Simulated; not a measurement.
Simulated powder pattern, Cu Kα1, λ = 1.54056 Å (kinematic, ideal powder, no thermal factors, no anomalous dispersion; the 30 strongest lines at most, above 1 %, up to 2θ = 90°):

```
2θ (°)  d (Å)  I/Imax (%)
------  -----  ----------
29.02   3.074         100
41.21   2.189          38
41.80   2.159          37
50.69   1.799         6.9
51.69   1.767          20
60.15   1.537          12
67.73   1.382          17
68.57   1.367          16
74.72   1.269         6.4
75.92   1.252          12
76.32   1.247         6.0
89.48   1.094         4.1
```

The pattern belongs to a structure relaxed with the unnamed program at the PBE level (PAW).

Problem. Which of these materials gives this?
(A) AlRu, R-3m (Al on 3a, Ru on 3b)
(B) BeSe, P4_2/mmc (Be on 2c, Se on 2e)
(C) InSb, nearly rock salt
(D) HfSi2, MoSi2 or CaC2 type

Solution. C, InSb, nearly rock salt

Problem. The cell is rhombohedral, space group R-3m. Give its lattice parameters on hexagonal axes.

Solution. a = 4.319 Å, c = 10.796 Å.

The cell is a constructed one: a structure type filled with these elements; the Crystallography Open Database copy checked does not list it. It is not the phase usual at ambient conditions (space group No. 216). The cell is rock salt stretched along a threefold axis, which lowers the space group from Fm-3m to R-3m. The distortion shows in the pattern: the lines at 41.21° and 41.80° would be one line in cubic rock salt. The PBE relaxation kept the symmetry of its start; its stability against distortions is not shown here. Scalar-relativistic: spin–orbit coupling is off unless named, which matters more the heavier the elements.

Potentials: the later of the program's two PAW sets.
